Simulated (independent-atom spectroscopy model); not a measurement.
k-ratios are calculated against notional pure-element standards by Monte Carlo with 8000 tracks; absorption is included, secondary fluorescence is not, and H to Be give no line.

**Question.** At 10 keV and take-off angle 52.5° a compound of density 6.334 g/cm³ gives the k-ratios Ge Lα 0.0928, Sb Lα 0.212, Te Lα 0.647. It holds only these elements. What is its simplest formula?

**Answer.** The composition follows by iterating the matrix correction: GeSbTe₃, with mass fractions Ge 12.6 %, Sb 21.1 %, Te 66.3 %. The matrix corrections, mass fraction over k-ratio, are Ge 1.36, Sb 1.00, Te 1.03; the escaping fractions of the generated X-rays are Ge 0.57, Sb 0.96, Te 0.96.

Run: 0.47 s of CPU time on 1 thread of Intel(R) Xeon(R) Processor @ 2.60GHz (shared host), peak memory 0.87 GiB. The time includes the standards where they had not yet been cached.
